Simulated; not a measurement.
InP (zinc blende, F-43m) at seven volumes, HSE06 (plane waves, PAW), scaled uniformly. One row is withheld.

```tsv
V (Å³/atom)	P (GPa)	gap on the k-mesh (eV)
23.381	8.08	1.94
24.152	4.94	1.75
24.923	2.26	1.56
25.694	0.00	1.38
26.465	-1.92	1.19
27.235	-3.55	1.02
28.006	?	?
```

### Question
Fit the shown pressures and predict the withheld one.

### Answer
P = (3/2)B₀(x^(7/2) − x^(5/2))[1 + (3/4)(B′ − 4)(x − 1)] with x = (V₀/V)^(2/3). Least squares on the six rows gives V₀ = 25.695 Å³/atom, B₀ = 69.4 GPa, B′ = 4.45. At V = 28.006, x = 0.9442 and P = -4.94 GPa. The run itself gave -4.93 GPa.

### Question
Do the same for the gap.

### Answer
A parabola in y = ln(V/V₀) gives E_g = 1.38 + (-6.1)y + (-1)y² eV; at y = 0.0861 that is 0.84 eV. The run gave 0.84 eV.

The HSE06 relaxation kept the symmetry of its start. Spin–orbit coupling is left out wherever it is not named.

Potentials: the later of the program's two PAW sets.
